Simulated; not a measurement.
**Solids that conduct heat least**

When phonons scatter at every half wavelength, the thermal conductivity falls to a floor that sound speeds and atom density alone fix.

The yardstick is sapphire. High-temperature limit of the Cahill–Pohl model. A layer 20 nm thick carries 3 GW/m².

Levels of theory: v_l, v_t, Young's modulus: PBE, elastic tensor, Hill average; volume per atom: PBE, relaxed cell; gap: PBE.

The figures follow from the printed values by these rules: κ_min = k_B n^(2/3)(v_l + 2v_t)/2.48 = 0.5567 (v_l + 2v_t)/V^(2/3); drop = flux × thickness/κ_min; relative value = κ_min/κ_min,ref.

| crystal | v_l (km/s) | v_t (km/s) | V (Å³/atom) | Young's modulus (GPa) | E_g (eV) | κ_min (W/(m·K)) | temperature drop (K) | κ_min (relative) |
|---|---|---|---|---|---|---|---|---|
| K2S (anti-fluorite) | 4.21 | 2.34 | 34.63 | 24.7 | 2.32 | 0.466 | 130 | 0.16 |
| 4H-ZnS | 5.32 | 2.87 | 20.17 | 85.5 | 2.05 | 0.831 | 72 | 0.28 |
| CdSiP2 (chalcopyrite) | 5.72 | 3.19 | 21.67 | 100 | 1.42 | 0.867 | 69 | 0.29 |
| sapphire (α-Al2O3), reference | 10.48 | 6.14 | 8.76 | 361 | 5.85 | 2.982 | 20 | 1.00 |

Runs started from generated or typed cells of the structure named: CdSiP2. Spin–orbit coupling is left out unless named; no shift is given for CdSiP2.

Worked for 4H-ZnS:

κ_min = 0.5567 × (5.32 + 2 × 2.87)/20.17^(2/3) = 0.831 W/(m·K); temperature drop: 3 GW/m² × 20 nm/0.831 = 72 K; relative κ_min: 0.831/2.982 = 0.28.

For sapphire, step by step:

- κ_min = 0.5567 × (10.48 + 2 × 6.14)/8.76^(2/3) = 2.982 W/(m·K)
- temperature drop: 3 GW/m² × 20 nm/2.982 = 20 K

In order of relative κ_min, lowest first: K2S (0.16 ± 0.0069), 4H-ZnS (0.28 ± 0.012) ≈ CdSiP2 (0.29 ± 0.013), sapphire (1.00 ± 0.044). The ± follows from allowances picked for this note (v_l 5 %, v_t 5 %, volume per atom 4 %), carried to first order and added in quadrature, each row's own inputs moving alone; ≈ joins neighbours closer than their two ± added in quadrature. On this figure 3 of 3 candidates do clearly better than the reference.

κ_min estimates the floor for disordered forms near or above the Debye temperature; it is no prediction for the crystal, which as a rule conducts more, and far more where bonds are stiff. Only crystals with gaps over 1.2 eV at this level were drawn, so that electrons carry little heat when undoped. Where several phases of a formula are at hand, those over 0.1 eV/atom above the lowest were not drawn (by r²SCAN where it compared them, else by the largest value; a layered or molecular lowest phase counts only with a dispersion term); other phases could lie lower still. Crystals of Pb, Bi, Tl or Hg, those whose gap spin–orbit coupling moves by over 0.3 eV, and those of Te, I or Sb with no such test at hand were not drawn. The rows are a sample and no shortlist: familiar crystals first, some related and some not, whatever their agreement with measurement; tables with many equal figures were not kept. Limits of the draw: no hydrogen; for moduli and speeds, an anisotropy index under 2.5, no layered crystals; no unfamiliar magnets, and cubic perovskites only if shown or known to be stable. As a rule kept out of such tables: 4f compounds, open-shell compounds run without a Hubbard term, cells found unstable in the tests at hand, cells close to a higher symmetry, and runs set to a pressure or over 12 % in volume from the crystal's fullest run.
